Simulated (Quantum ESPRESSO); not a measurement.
```
LaF3
1.0
    4.14986     0.00000     0.00000
   -2.07493     3.59388     0.00000
    0.00000     0.00000     7.32650
La F
2 6
Cartesian
  2.07493   1.19796   5.49488
  0.00000   2.39592   1.83163
  0.00000   2.39592   6.78060
  2.07493   1.19796   0.54590
  2.07493   1.19796   3.11735
  0.00000   2.39592   4.20915
  0.00000   0.00000   1.83163
  0.00000   0.00000   5.49488
```
The cell was made here from a computed Materials Project entry: F3 and its equivalents moved by 0.04 Å along (0.00, 0.00, 1.00), space group kept. The parent is LaF3 in P6₃/mmc; whether this form has been observed was not checked. Stability against distortions was not tested. The run has no spin polarisation.

A lattice sum over point charges, one formal value an element (La +3, F -1), with no Sternheimer factor, costs far less than a self-consistent run. Taken along the main axis of each site's self-consistent tensor, it gives:

| site | V along that axis, point charges (a.u.) |
|---|---|
| La (atoms 1, 2) | -0.004 |
| F1 (atoms 3, 4, 5, 6) | 0.039 |
| F2 (atoms 7, 8) | -0.076 |

**Question.** How do the values of the PAW reconstruction of the field gradient on a scalar-relativistic PBE ground state (a modified build of Quantum ESPRESSO, JTH datasets) compare?

**Answer.** 
```json
[
 {"site": "La", "Vzz, PAW (a.u.)": "-0.693", "PAW over point charges": "170"},
 {"site": "F1", "Vzz, PAW (a.u.)": "0.094", "PAW over point charges": "2.4"},
 {"site": "F2", "Vzz, PAW (a.u.)": "-0.267", "PAW over point charges": "3.5"}
]
```
  Cores are frozen. Against all-electron runs on small test molecules, this scheme's |Vzz| missed by −6 to +4 % (−29 % in KF) on F. La had no test against all-electron runs. Spin–orbit coupling is left out, a limit on La.
